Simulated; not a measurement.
CuSnF6:
```
CuSnF6
1.0
   -2.34954    -1.74671     4.65620
   -5.02329     0.00000     0.00000
   -2.37936    -4.48923     0.00000
Cu Sn F
1 1 6
Cartesian
  0.00000   0.00000   0.00000
 -4.87610  -3.11797   2.32810
 -3.92134  -4.42419   1.15566
 -5.83085  -1.81175   3.50054
 -5.51396  -4.58331   3.42483
 -4.23823  -1.65263   1.23137
 -6.48982  -3.24824   1.15651
 -3.26237  -2.98770   3.49969
```
The run started spin-polarised and ended ferromagnetic.

Relaxed with r²SCAN. Special points in fractions of this cell's reciprocal vectors: Γ (0.000, 0.000, 0.000); X (0.500, 0.000, 0.000); Y (0.000, 0.500, 0.000); Z (0.000, 0.000, 0.500); R (0.500, 0.500, 0.500); T (0.000, 0.500, 0.500); U (0.500, 0.000, 0.500); V (0.500, 0.500, 0.000).

List the band energies nearest the valence-band maximum at these points for r²SCAN in a plane-wave PAW code.

In eV from the valence-band maximum; about four levels below and three above (degenerate sets whole), none deeper than 8.9 eV; points with the same levels are listed once.

```tsv
k	below	above
Γ ↑	-1.88 -1.85 -1.50 -0.83	2.91 9.24 9.35
X ↑	-1.92 -1.87 -1.76 -1.04	4.49 6.83 10.59
Y ↑	-1.93 -1.84 -1.74 -1.03	4.57 7.11 9.78
Z ↑	-1.96 -1.89 -1.81 -0.96	4.62 7.15 9.73
R ↑	-2.00 -1.81 -1.71 -1.03	4.61 7.15 9.74
T ↑	-1.91 -1.82 -1.64 -0.89	5.07 8.64 8.82
U ↑	-1.95 -1.70 -1.52 -1.08	4.86 8.55 8.93
V ↑	-1.92 -1.82 -1.66 -0.88	5.03 8.61 8.81
Γ ↓	-2.14 -1.24 -1.22 0.00	1.37 2.96 9.33
X ↓	-2.08 -1.24 -1.21 -0.17	1.15 4.53 6.93
Y ↓	-2.15 -1.29 -1.22 -0.15	1.21 4.61 7.21
Z ↓	-2.07 -1.28 -1.25 -0.10	1.13 4.66 7.27
R ↓	-2.18 -1.27 -1.21 -0.18	1.21 4.65 7.27
T ↓	-2.02 -1.25 -1.20 -0.12	1.04 5.25 8.67
U ↓	-2.15 -1.31 -1.13 -0.27	1.36 4.92 8.58
V ↓	-1.99 -1.25 -1.20 -0.11	1.03 5.21 8.64
```

Space group P-1. The workflow started from a Materials Project entry (that database holds measured and hypothetical structures alike); the Crystallography Open Database files this formula in space group No. 2, but the cells were not matched. Its standing as an ambient phase is unchecked. Symmetry was held in the r²SCAN relaxation; its stability against distortions is not shown here. Spin order of the final state: ferromagnetic, the only order run, not a proven ground state. The cell computed holds one magnetic atom, so no antiferromagnetic order was within reach. Other orbital occupations within this spin state were not tried. No Hubbard U is applied. Scalar-relativistic: spin–orbit coupling is off unless named, which matters more the heavier the elements.

Potentials: the later of the program's two PAW sets.
